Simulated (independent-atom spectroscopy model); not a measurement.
## X-ray reflectivity of HfO₂ / W / Si

Simulated: specular X-ray reflectivity by Parratt recursion with Névot-Croce roughness and Henke factors; no beam divergence or background; θ is the grazing angle of incidence, not 2θ. Photon energy 10000 eV; layers from the top.

```csv
layer,density (g/cm³),thickness (nm),roughness of its top (nm)
HfO₂,9.38,2.7,0.11
W,16.9,1.59,0.53
Si,2.33,substrate,0.53
```

```
θ (°)  log₁₀ R
  0.1    -0.03
 0.15    -0.06
  0.2    -0.19
 0.25    -0.34
  0.3    -0.49
 0.35    -0.65
  0.4    -0.83
 0.45    -1.01
  0.5    -1.22
 0.55    -1.44
  0.6    -1.70
 0.65    -1.99
  0.7    -2.33
 0.75    -2.76
  0.8    -3.30
 0.85    -3.72
  0.9    -3.45
 0.95    -3.17
    1    -3.00
 1.05    -2.91
  1.1    -2.88
 1.15    -2.88
  1.2    -2.92
 1.25    -2.99
  1.3    -3.08
 1.35    -3.19
  1.4    -3.33
 1.45    -3.50
  1.5    -3.70
 1.55    -3.93
  1.6    -4.20
 1.65    -4.48
  1.7    -4.69
 1.75    -4.73
  1.8    -4.65
 1.85    -4.55
  1.9    -4.47
 1.95    -4.43
    2    -4.42
 2.05    -4.44
  2.1    -4.48
 2.15    -4.53
  2.2    -4.60
 2.25    -4.68
  2.3    -4.75
 2.35    -4.83
  2.4    -4.89
 2.45    -4.93
  2.5    -4.97
 2.55    -4.99
```

The reflectivity stays below one half from 0.25° on. Away from its ends the grid shows 2 minima deeper than 0.02 in log₁₀ R, and log₁₀ R is -5.0 at 2.55°.
